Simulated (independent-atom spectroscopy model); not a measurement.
**X-ray reflectivity of GaAs / InSb / TaN / Ti / Si**

Model calculation of the specular X-ray reflectivity by Parratt recursion with Névot-Croce roughness and Henke factors; no beam divergence or background; θ is the grazing angle of incidence, not 2θ. Photon energy 10000 eV; layers from the top.

| layer | density (g/cm³) | thickness (nm) | roughness of its top (nm) |
| --- | --- | --- | --- |
| GaAs | 4.61 | 45.7 | 0.23 |
| InSb | 5.42 | 32.2 | 0.91 |
| TaN | 13.9 | 33 | 0.85 |
| Ti | 3.92 | 15.8 | 0.97 |
| Si | 2.33 | substrate | 0.25 |

```tsv
θ (°)	log₁₀ R
0.06	0.00
0.07	-0.01
0.08	-0.01
0.09	-0.01
0.1	-0.01
0.11	-0.01
0.12	-0.01
0.13	-0.01
0.14	-0.01
0.15	-0.02
0.16	-0.02
0.17	-0.02
0.18	-0.02
0.19	-0.03
0.2	-0.03
0.21	-0.04
0.22	-0.07
0.23	-0.22
0.24	-0.41
0.25	-0.53
0.26	-1.15
0.27	-1.39
0.28	-0.58
0.29	-1.02
0.3	-1.12
0.31	-0.80
0.32	-1.93
0.33	-0.76
0.34	-0.75
0.35	-1.43
0.36	-1.00
0.37	-1.00
0.38	-1.89
0.39	-1.41
0.4	-1.13
0.41	-1.53
0.42	-2.39
0.43	-1.59
0.44	-1.46
0.45	-2.00
```

The reflectivity stays below one half from 0.24° on. Away from its ends the grid shows 6 minima deeper than 0.02 in log₁₀ R, and log₁₀ R is -2.0 at 0.45°. Above the critical angle this step would barely resolve the fastest fringes.
